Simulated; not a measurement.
Input deck for the program, then the block of the output on the nuclei.

The cell is a Materials Project structure (computed, not necessarily an observed phase).

```yaml
crystal:
  lattice:
    - [5.6327239337, 0.0, 0.0]
    - [-2.8163619669, 4.8780820191, 0.0]
    - [0.0, 0.0, 11.502093]
  atoms:
    - { symbol: Ca, position: [0.3333333333, 0.6666666667, 0.959659] }
    - { symbol: Ca, position: [0.3333333333, 0.6666666667, 0.26127] }
    - { symbol: Ca, position: [0.0, 0.0, 0.5] }
    - { symbol: Ca, position: [0.6666666667, 0.3333333333, 0.73873] }
    - { symbol: Ca, position: [0.6666666667, 0.3333333333, 0.040341] }
    - { symbol: Ta, position: [0.3333333333, 0.6666666667, 0.60363] }
    - { symbol: Ta, position: [0.0, 0.0, 0.815094] }
    - { symbol: Ta, position: [0.0, 0.0, 0.184906] }
    - { symbol: Ta, position: [0.6666666667, 0.3333333333, 0.39637] }
    - { symbol: O, position: [0.1718093333, 0.8281906667, 0.10778] }
    - { symbol: O, position: [0.0, 0.5, 0.5] }
    - { symbol: O, position: [0.1623033333, 0.8376966667, 0.692593] }
    - { symbol: O, position: [0.1623033333, 0.3246066667, 0.692593] }
    - { symbol: O, position: [0.1718093333, 0.3436186667, 0.10778] }
    - { symbol: O, position: [0.3436186667, 0.1718093333, 0.89222] }
    - { symbol: O, position: [0.6753933333, 0.8376966667, 0.692593] }
    - { symbol: O, position: [0.5, 0.5, 0.5] }
    - { symbol: O, position: [0.3246066667, 0.1623033333, 0.307407] }
    - { symbol: O, position: [0.6563813333, 0.8281906667, 0.10778] }
    - { symbol: O, position: [0.5, 0.0, 0.5] }
    - { symbol: O, position: [0.8376966667, 0.6753933333, 0.307407] }
    - { symbol: O, position: [0.8281906667, 0.6563813333, 0.89222] }
    - { symbol: O, position: [0.8376966667, 0.1623033333, 0.307407] }
    - { symbol: O, position: [0.8281906667, 0.1718093333, 0.89222] }
kpoints:
  mp_grid: { grid: [5, 5, 2] }
scf:
  occupations: { method: fermi_dirac, width: 0.02 }
hamiltonian:
  xc: r2scan
  pseudopotentials: { kind: paw }
output:
  forces: true
  stress: true
  populations: true
  efg:
    quadrupole_moments_barn: { Ca: -0.0408, Ta: 3.17, O: -0.02558 }
    contact_densities: true
```

```sh
dft run input.yaml --threads 1 --pin off --max-ram 2560MiB --backend cpu --events-out ev --progress --plain --runs-dir out
```

Of the output, the block on the nuclei alone is shown; the set-up, the SCF iterations, energies, forces and stress are cut. One atom of each set with nearly equal values is shown.

```
--- PAW observables at the nuclei: V_zz in 10²¹ V/m², potentials from the cell's mean, atoms counted from 1 ---
  atom   1  Ca V_zz =    -1.244432   η = 0.0000   by run symmetry: allowed   C_q = +1.2277 MHz
            electrostatic potential = -2216.836369 V   contact ρ = 41202.872644 e/Å³
  atom   2  Ca V_zz =    -1.519710   η = 0.0000   by run symmetry: allowed   C_q = +1.4993 MHz
            electrostatic potential = -2216.835373 V   contact ρ = 41202.770294 e/Å³
  atom   3  Ca V_zz =    -1.147629   η = 0.0000   by run symmetry: allowed   C_q = +1.1322 MHz
            electrostatic potential = -2216.023540 V   contact ρ = 41202.041818 e/Å³
  atom   6  Ta V_zz =    +8.664016   η = 0.0000   by run symmetry: allowed   C_q = +664.0991 MHz
            electrostatic potential = -14486.461598 V   contact ρ = 8150767.105672 e/Å³
  atom   7  Ta V_zz =   +13.082007   η = 0.0000   by run symmetry: allowed   C_q = +1002.7392 MHz
            electrostatic potential = -14487.062412 V   contact ρ = 8150776.418658 e/Å³
  atom  10  O  V_zz =    -2.186157   η = 0.3733   by run symmetry: allowed   C_q = +1.3522 MHz
            electrostatic potential = -626.262332 V   contact ρ = 2152.317497 e/Å³
  atom  11  O  V_zz =    +1.670103   η = 0.8408   by run symmetry: allowed   C_q = -1.0330 MHz
            electrostatic potential = -625.705281 V   contact ρ = 2151.584934 e/Å³
  atom  12  O  V_zz =    +1.302571   η = 0.2165   by run symmetry: allowed   C_q = -0.8057 MHz
            electrostatic potential = -625.727798 V   contact ρ = 2151.711347 e/Å³
```

Hardware: 1 thread of Arm Neoverse V1 (aarch64; 8 cores open to the job, memory cap 2.5 GiB, no GPU), a shared host with a load of 0.5 a core. Wall time 82 s, CPU time 82 s, peak memory 1.5 GiB.

At this cell the r2SCAN pressure is -5 GPa, so with r2SCAN the cell would shrink if it were relaxed. The entry's cell may itself be off. The largest force is 0.9 eV/Å, so the atoms aren't at the calculated equilibrium and relaxing them would move these values. Without spin–orbit coupling the gradients at and beside Ta can be off by some per cent, at some sites by more. With these PAW files V_zz is typically within 2 to 3 % of all-electron values, but misses above 10 % occur on Ta.
